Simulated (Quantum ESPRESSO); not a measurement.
SrBrF (changed cell): field gradients at the nuclei

```yaml
crystal:
  lattice:
    - [4.26617, 0.00000, 0.00000]
    - [0.00000, 4.26617, 0.00000]
    - [0.00000, 0.00000, 7.23396]
  atoms:
    - { symbol: Sr, position: [0.00000, 0.50000, 0.81341] }
    - { symbol: Sr, position: [0.50000, 0.00000, 0.18659] }
    - { symbol: Br, position: [0.50000, 0.00000, 0.64623] }
    - { symbol: Br, position: [0.00000, 0.50000, 0.35377] }
    - { symbol: F, position: [0.50000, 0.50000, 0.00000] }
    - { symbol: F, position: [0.00000, 0.00000, 0.00000] }
```
The cell was made here from a computed Materials Project entry: strained by -2 % along the unique axis and by +1 % across it, atoms relaxed (PBE without dispersion, pw.x of a modified build of Quantum ESPRESSO, symmetry kept). The parent is SrBrF in P4/nmm; whether this form has been observed was not checked. Stability against distortions was not tested.

Convention: |Vzz| is the largest principal value, η_Q = (Vxx − Vyy)/Vzz, |C_Q| = |eQVzz/h|. Cores are frozen. Against all-electron runs on small test molecules, this scheme's |Vzz| missed by −5 % on Br, −6 to +4 % (−29 % in KF) on F. Sr had no test against all-electron runs. Static lattice: thermal averaging is not included.

Quadrupole moments taken as inputs (sizes, barn, from the tables of PySCF and pymatgen): ⁸⁷Sr 0.305, ⁷⁹Br 0.313.

Question: What do the calculations give at each independent site (field gradients by the PAW reconstruction of the field gradient on a scalar-relativistic PBE ground state (Quantum ESPRESSO, JTH datasets), 22.5 Ha, k-mesh 5×5×3 through Γ)?

Answer: 
```tsv
site	site symmetry	Vzz (10²¹ V/m²)	η_Q	∣C_Q∣ (MHz)
Sr (atoms 1, 2)	4mm	2.04	0.00	15.0 (⁸⁷Sr)
Br (atoms 3, 4)	4mm	-2.18	0.00	16.5 (⁷⁹Br)
F (atoms 5, 6)	-4m2	-0.35	0.00	–
```
